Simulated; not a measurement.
A starting guess for WC:

```yaml
crystal:
  lattice:
    - [4.31920, 0.00000, 0.00000]
    - [0.00000, 4.31920, 0.00000]
    - [0.00000, 0.00000, 4.31920]
  atoms:
    - { symbol: W, position: [0.00000, 0.50000, 0.50000] }
    - { symbol: W, position: [0.50000, 0.00000, 0.50000] }
    - { symbol: W, position: [0.50000, 0.50000, 0.00000] }
    - { symbol: C, position: [0.50000, 0.00000, 0.00000] }
    - { symbol: C, position: [0.00000, 0.50000, 0.00000] }
    - { symbol: C, position: [0.00000, 0.00000, 0.50000] }
```

Question: What pressure does the unnamed program at the PBEsol level (PAW) find here?

Answer: -24.3 GPa.

Question: Cell and atoms are relaxed under the start's symmetry. What changes?

Answer: The volume shrinks by 9.0 % and the energy changes by -100 meV/atom; space group Pm-3m. Structure at the end of this first relaxation, on a coarse k-mesh:
```yaml
crystal:
  lattice:
    - [4.18496, 0.00000, 0.00000]
    - [0.00000, 4.18496, 0.00000]
    - [0.00000, 0.00000, 4.18496]
  atoms:
    - { symbol: W, position: [0.00000, 0.50000, 0.50000] }
    - { symbol: W, position: [0.50000, 0.00000, 0.50000] }
    - { symbol: W, position: [0.50000, 0.50000, 0.00000] }
    - { symbol: C, position: [0.50000, 0.00000, 0.00000] }
    - { symbol: C, position: [0.00000, 0.50000, 0.00000] }
    - { symbol: C, position: [0.00000, 0.00000, 0.50000] }
```

The start of the workflow was typed in or built on a structure type; neither database checked (COD, Materials Project) lists it. It is not the phase usual at ambient conditions (space group No. 187). The PBEsol relaxation kept the symmetry of its start; whether a distortion lowers the energy is not shown. No spin polarisation was allowed. Its formation energy is positive at this level, so the cell may be metastable or incomplete. Scalar-relativistic: spin–orbit coupling is off unless named, which matters more the heavier the elements.

Potentials: the earlier of the program's two PAW sets. The files were generated under PBE; for other functionals the program regenerates the frozen cores, and for LDA and PBEsol the local potential too.
